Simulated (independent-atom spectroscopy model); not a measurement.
**X-ray reflectivity of Zr / Ru / IrO₂ / SiO₂**

Calculated: specular X-ray reflectivity by Parratt recursion with Névot-Croce roughness and Henke factors; no beam divergence or background; θ is the grazing angle of incidence, not 2θ. Photon energy 6930.3 eV; layers from the top.

```csv
layer,density (g/cm³),thickness (nm),roughness of its top (nm)
Zr,5.69,2.64,0.88
Ru,11.56,26.2,0.26
IrO₂,10.35,8.47,0.79
SiO₂,2.2,substrate,0.77
```

(θ (°), log₁₀ R): (0.080, -0.01), (0.110, -0.02), (0.140, -0.02), (0.170, -0.03), (0.200, -0.03), (0.230, -0.04), (0.260, -0.05), (0.290, -0.05), (0.320, -0.06), (0.350, -0.07), (0.380, -0.09), (0.410, -0.11), (0.440, -0.13), (0.470, -0.17), (0.500, -0.23), (0.530, -0.39), (0.560, -0.70), (0.590, -1.01), (0.620, -1.14), (0.650, -1.47), (0.680, -1.85), (0.710, -1.60), (0.740, -1.78), (0.770, -2.63), (0.800, -2.46), (0.830, -2.12), (0.860, -2.33), (0.890, -3.19), (0.920, -3.32), (0.950, -2.80), (0.980, -2.90), (1.010, -3.48), (1.040, -3.73), (1.070, -3.16), (1.100, -3.09), (1.130, -3.48), (1.160, -4.48), (1.190, -3.35), (1.220, -3.02), (1.250, -3.11), (1.280, -3.69), (1.310, -4.14), (1.340, -3.32), (1.370, -3.13), (1.400, -3.31), (1.430, -3.82), (1.460, -3.78), (1.490, -3.43), (1.520, -3.40), (1.550, -3.64)

The reflectivity stays below one half from 0.53° on. Away from its ends the grid shows 7 minima deeper than 0.02 in log₁₀ R, and log₁₀ R is -3.6 at 1.55°.
